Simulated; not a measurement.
**Mg2TiAs2 and its competing phases**

Method: DFT PBE, scalar-relativistic, plane waves, PAW. Settings: cutoff 420 eV, Γ-centred meshes spaced at most about 0.3 Å⁻¹, and about 0.25 Å⁻¹ or finer for metals (2π included), Gaussian smearing. No spin polarisation.

The zero of energy is the elements' standard structures at the same level; no fitted shifts are applied.

Temperature and zero-point effects are left out. The reference form of As is held partly by dispersion forces, which this level lacks.

The competitors are the elements and 15 reference phases of this chemical system (from databases or known types, among them Mg2As, Mg2Ti, Mg3As2, Mg3Ti, Mg7Ti, MgAs, MgAs4, MgTi), relaxed at the same level; other known phases may be missing.

The candidate was reached from: close-packed anion layers stacked AB, repeated with a shift to C.

```xyz
5
Lattice="1.8359 1.0600 8.9528 -1.8359 1.0600 8.9528 0.0000 -2.1200 8.9528" Properties=species:S:1:pos:R:3 pbc="T T T"
Mg    0.0000    0.0000   23.6333
Mg    0.0000    0.0000    3.2250
Ti    0.0000    0.0000    0.0000
As    0.0000    0.0000   19.4249
As    0.0000    0.0000    7.4334
```

The lowest competing mixture at this composition:

```json
{"phase": "Mg3As2", "space group": "Ia-3 (No. 206)", "source": "Materials Project", "share of atoms": "0.6667", "ΔE_f (eV/atom)": "-0.633"}
{"phase": "TiAs", "space group": "P6_3/mmc (No. 194)", "source": "Materials Project", "share of atoms": "0.0667", "ΔE_f (eV/atom)": "-0.930"}
{"phase": "Ti5As3", "space group": "Pnma (No. 62)", "source": "Materials Project", "share of atoms": "0.2667", "ΔE_f (eV/atom)": "-0.887"}
```

Problem. What are the hull's energy here, the candidate's formation energy and its margin?

Solution. The hull lies at -0.721 eV/atom, the weighted sum of the last column. The candidate has -0.488 eV/atom, which is 0.23 eV/atom above it. The candidate matches no cell in the subsets of the Crystallography Open Database and the Materials Project at hand. The margin is far too high for a likely synthesis.
